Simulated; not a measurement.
LiTi3C2O2 in space group P6_3/mmc (No. 194; Pearson symbol hP16) at seven volumes, DFT-PBE+D3(BJ) with PAW potentials, shape and atoms relaxed at each. One row is withheld.

```json
[
 {"V (Å³/atom)": "8.711", "P (GPa)": "22.06"},
 {"V (Å³/atom)": "8.998", "P (GPa)": "13.43"},
 {"V (Å³/atom)": "9.285", "P (GPa)": "?"},
 {"V (Å³/atom)": "9.572", "P (GPa)": "0.00"},
 {"V (Å³/atom)": "9.860", "P (GPa)": "-5.17"},
 {"V (Å³/atom)": "10.147", "P (GPa)": "-9.51"},
 {"V (Å³/atom)": "10.434", "P (GPa)": "-13.14"}
]
```

Q: Fit the shown pressures and predict the withheld one.

A: Third-order Birch–Murnaghan: P = (3/2)B₀(x^(7/2) − x^(5/2))[1 + (3/4)(B′ − 4)(x − 1)] with x = (V₀/V)^(2/3). Least squares on the six rows gives V₀ = 9.572 Å³/atom, B₀ = 187.1 GPa, B′ = 4.74. At V = 9.285, x = 1.0205 and P = 6.12 GPa. The run itself gave 6.15 GPa.

A made-up cell: these elements were put on the sites of a structure type; neither database checked (COD, Materials Project) lists it. Its standing as an ambient phase is unchecked. Symmetry was held in the PBE+D3(BJ) relaxation. At this level the phase is mechanically unstable. No spin polarisation was allowed.

Potentials: the later of the program's two PAW sets.
